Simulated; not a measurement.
Tc:
```
Tc
1.0
    2.72423     0.00000     0.00000
   -1.36211     2.35925     0.00000
    0.00000     0.00000     4.35766
Tc
2
Direct
  0.33333   0.66667   0.75000
  0.66667   0.33333   0.25000
```

Relaxed with PBEsol. Special points in fractions of this cell's reciprocal vectors: Γ (0.000, 0.000, 0.000); M (0.500, 0.000, 0.000); K (0.333, 0.333, 0.000); A (0.000, 0.000, 0.500); L (0.500, 0.000, 0.500); H (0.333, 0.333, 0.500).

List the band energies nearest the Fermi level at these points for PBEsol (plane waves, PAW).

In eV from the Fermi level; about four levels below and three above (degenerate sets whole), none deeper than 8.9 eV; … stands for higher levels left out; points with the same levels are listed once.

| k | below | above |
|---|---|---|
| Γ | -0.83 -0.83 -0.12 -0.12 | 1.77 … |
| M | -1.96 -1.13 -0.92 -0.47 | 3.06 3.50 3.51 |
| K | -2.96 -1.91 -1.91 0.00 | 2.43 2.43 2.87 |
| A | -1.73 -1.73 -1.73 -1.73 | … |
| L | -5.44 -5.44 -3.78 -3.78 | 0.15 0.15 1.49 1.49 |
| H | -1.79 -1.79 -0.07 -0.07 | 2.73 2.73 … |

Space group P6_3/mmc (hcp (Mg type)). The PBEsol relaxation kept the symmetry of its start. No spin polarisation was allowed. Scalar-relativistic: spin–orbit coupling is off unless named, which matters more the heavier the elements.

Potentials: the earlier of the program's two PAW sets. The files were generated under PBE; for other functionals the program regenerates the frozen cores, and for LDA and PBEsol the local potential too.
